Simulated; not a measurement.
Ru5Si3 (space group Pbam)

```xyz
16
Lattice="5.2051 0.0000 0.0000 0.0000 9.7699 0.0000 0.0000 0.0000 4.0123" Properties=species:S:1:pos:R:3 pbc="T T T"
Si     0.0000     0.0000     0.0000
Si     2.6026     4.8849     0.0000
Si     1.9083     8.4403     2.0062
Si     3.2969     1.3296     2.0062
Si     4.5108     6.2145     2.0062
Si     0.6943     3.5554     2.0062
Ru     0.0000     4.8849     0.0000
Ru     2.6026     0.0000     0.0000
Ru     0.8148     7.5480     0.0000
Ru     4.3904     2.2218     0.0000
Ru     3.4173     7.1068     0.0000
Ru     1.7878     2.6631     0.0000
Ru     1.7389     5.9552     2.0062
Ru     3.4663     3.8147     2.0062
Ru     4.3414     8.6996     2.0062
Ru     0.8637     1.0703     2.0062
```

The slice is a (010) plane (indices of the conventional cell) through the point (0.656, 0.727, 0.000) (fractional), spanned by u = [001] and v = [100] in vectors of this cell: u (4.01 Å) and v (5.21 Å, at 90° to u). It covers one period; positions are fractions (u, v).

Computed with PBEsol (plane waves to 420 eV, PAW, scalar-relativistic). k mesh 7×4×9. These are valence fields of a PAW run, semicore shells included where kept as valence: close to a nucleus they are smooth pseudo fields. Ru5Si3 is run without spin polarisation. Ru5Si3 was relaxed with its symmetry unable to fall. This structure of Ru5Si3 comes from the Materials Project and wasn't matched to a measured cell, so whether it has been observed is unchecked.

Three fields on this plane, each scaled to ten steps between its own extremes (0 low, 9 high; the total valence density on a logarithmic scale, the potential cut 8 eV below its top; x marks points blanked near nuclei; v = 0 in the bottom row):

Map A
```
|xxxxx279999972xxxx|
|xxxxx489999984xxxx|
|xxxx16899999861xxx|
|xxx1578877788751xx|
|003678765556787630|
|446788753235788764|
|235687642124678653|
|xx036764212467630x|
|xxx0366432346630xx|
|xxxx05665456650xxx|
|xxxx04777677740xxx|
|xxxxx478888874xxxx|
|xxxx04899999840xxx|
|xxxx06888888860xxx|
|xxx0467766677640xx|
|xx036765323567630x|
|235677520x02577653|
|44677630xxx0367764|
|0035663xxxxx366530|
|xxx04530xxx03540xx|
|xxxx04420x02440xxx|
|xxxxx354333453xxxx|
|xxxxx267666762xxxx|
|xxxxx168888861xxxx|
```

Map B
```
|xxxxx621000126xxxx|
|xxxxx520000025xxxx|
|xxxx73111011137xxx|
|xxx7432222222347xx|
|886432334543323468|
|654333456765433345|
|765434567876543456|
|xx864456787654468x|
|xxx9655667665569xx|
|xxxx85445554458xxx|
|xxxx95433333459xxx|
|xxxxx532111235xxxx|
|xxxx94210001249xxx|
|xxxx83211111238xxx|
|xxx9532112112359xx|
|xx863223333322368x|
|765433344x44333456|
|65443345xxx5433445|
|8865445xxxxx544568|
|xxx86566xxx66568xx|
|xxxx86666x66668xxx|
|xxxxx755444557xxxx|
|xxxxx743333347xxxx|
|xxxxx732111237xxxx|
```

Map C
```
|xxxxx001111100xxxx|
|xxxxx000000000xxxx|
|xxxx00111011100xxx|
|xxx1012111112101xx|
|111122222222222111|
|222223223332232222|
|211123333333332111|
|xx001332222233100x|
|xxx0023221223200xx|
|xxxx02321112320xxx|
|xxxx11221012211xxx|
|xxxxx011000110xxxx|
|xxxx10111111101xxx|
|xxxx00122222100xxx|
|xxx1002334332001xx|
|xx100235555532001x|
|111124577x77542111|
|22123578xxx8753212|
|1101368xxxxx863101|
|xxx02589xxx98520xx|
|xxxx14799x99741xxx|
|xxxxx257777752xxxx|
|xxxxx135555531xxxx|
|xxxxx012222210xxxx|
```

**Question.** Assign the maps to these fields: electron localisation function (ELF); valence electron density; electrostatic potential energy of an electron, from the cell's mean.

**Answer.** A is the electrostatic potential energy of an electron, from the cell's mean; B is the valence electron density; C is the electron localisation function (ELF).
